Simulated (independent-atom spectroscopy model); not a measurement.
BaNaSmWO₆: microprobe k-ratios

Material: BaNaSmWO₆, density 6.349 g/cm³ (from a DFT-relaxed cell). k-ratios are calculated against notional pure-element standards by Monte Carlo with 8000 tracks; absorption is included, secondary fluorescence is not, and H to Be give no line. Absorption of lines under 1 keV comes from tables that are poor there, so their k-ratios are uncertain by tens of per cent; lines near an edge of the matrix are ill-defined too.

Input settings:

```yaml
task: "epma"
elements: ["Ba", "Na", "Sm", "W", "O"]
counts: [1, 1, 1, 1, 6]
density: 6.349   # g/cm^3
beam_energy: 20.0   # keV
take_off_angle: 40   # deg
```

Beam 20 keV at normal incidence, take-off angle 40°.

| line | mass share (%) | k-ratio | k / mass fraction | escaping fraction | mean depth (nm) |
| --- | --- | --- | --- | --- | --- |
| Ba Lα | 23.3 | 0.203 | 0.87 | 0.85 | 390 |
| Na Kα | 3.9 | 0.0167 | 0.43 | 0.27 | 470 |
| Sm Lα | 25.5 | 0.223 | 0.88 | 0.88 | 370 |
| W Lα | 31.1 | 0.264 | 0.85 | 0.94 | 320 |
| O Kα | 16.3 | 0.0795 | 0.49 | 0.20 | 480 |

Run: 1.0 s of CPU time on 1 thread of Intel(R) Xeon(R) Processor @ 2.60GHz (shared host), peak memory 0.87 GiB. The time includes the standards where they had not yet been cached.
